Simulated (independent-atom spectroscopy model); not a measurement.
## X-ray reflectivity of LiF / InP / Si

Calculated: specular X-ray reflectivity by Parratt recursion with Névot-Croce roughness and Henke factors; no beam divergence or background; θ is the grazing angle of incidence, not 2θ. Photon energy 8047.8 eV; layers from the top.

```
layer  density (g/cm³)  thickness (nm)  roughness of its top (nm)
  LiF             2.42            30.1                       0.81
  InP              4.5            41.6                        0.9
   Si             2.33       substrate                       0.77
```

```tsv
θ (°)	log₁₀ R
0.06	0.00
0.07	0.00
0.08	0.00
0.09	0.00
0.1	0.00
0.11	0.00
0.12	0.00
0.13	0.00
0.14	0.00
0.15	0.00
0.16	0.00
0.17	-0.01
0.18	-0.01
0.19	-0.01
0.2	-0.01
0.21	-0.01
0.22	-0.02
0.23	-0.06
0.24	-0.20
0.25	-0.33
0.26	-0.19
0.27	-0.17
0.28	-0.23
0.29	-0.44
0.3	-0.97
0.31	-1.64
0.32	-1.71
0.33	-1.33
0.34	-1.19
0.35	-1.31
0.36	-1.47
0.37	-1.38
0.38	-1.30
0.39	-1.40
0.4	-1.76
0.41	-2.54
0.42	-3.66
0.43	-2.99
0.44	-3.63
0.45	-3.01
0.46	-2.22
0.47	-1.91
0.48	-1.86
0.49	-1.98
0.5	-2.27
0.51	-2.53
0.52	-2.47
0.53	-2.39
0.54	-2.51
0.55	-2.92
```

The reflectivity stays below one half from 0.29° on. Away from its ends the grid shows 6 minima deeper than 0.02 in log₁₀ R, and log₁₀ R is -2.9 at 0.55°.
